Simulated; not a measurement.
# Al$_{2}$Au: structures and their energies

13 relaxations of Al2Au ended in 7 distinct structures. Calculation: PBE (plane waves to 420 eV, PAW, scalar-relativistic).

| # | space group | Pearson | type | E − E(lowest) (eV/atom) | V (Å³/atom) | runs ending here |
|---|---|---|---|---|---|---|
| 1 | Fm-3m | cF12 | AFLOW prototype AB2_cF12_225_a_c (C1, as in CaF2) | 0.00 | 18.54 | 6 |
| 2 | P6₃mc | hP6 | – | 0.19 | 18.81 | 1 |
| 3 | R3m | hR6 | – | 0.21 | 19.02 | 1 |
| 4 | I4/mmm | tI6 | AFLOW prototype AB2_tI6_139_a_e (C11_b, as in Si2Mo) | 0.24 | 17.32 | 2 |
| 5 | I4₁/amd | tI12 | – | 0.35 | 18.71 | 1 |
| 6 | P6/mmm | hP3 | – | 0.55 | 18.00 | 1 |
| 7 | Fd-3m | cF24 | AFLOW prototype A2B_cF24_227_c_a (C9, as in SiO2) | 0.98 | 57.04 | 1 |

All are gapless at this level. Fm-3m, cF12, AFLOW prototype AB2_cF12_225_a_c (C1, as in CaF2) is the lowest among the structures calculated here.

Al2Au has the cubic space group Fm-3m (No. 225), Pearson symbol cF12. Cell: a = 6.0598 Å, b = 6.0598 Å, c = 6.0598 Å, α = 90.00°, β = 90.00°, γ = 90.00°. Al on 8c is surrounded by 4 Au at 2.624 Å and 6 Al at 3.030 Å. Au on 4a sees 8 Al at 2.624 Å (cubic). (Neighbours: up to the widest gap in distance over summed covalent radii, below 1.35, at either atom.)
(The calculation used a cell of 3 atoms; values per cell refer to that cell.)

Each run could gain symmetry but not lose that of its start, so entries can be saddle points. From databases, or of a type measured for this composition: Fm-3m, cF12, AFLOW prototype AB2_cF12_225_a_c (C1, as in CaF2); the others are generated cells (placed on structure types, drawn at random, substituted or restacked) that were not matched to a known phase here. Static energies at zero pressure. No spin polarisation in the result.
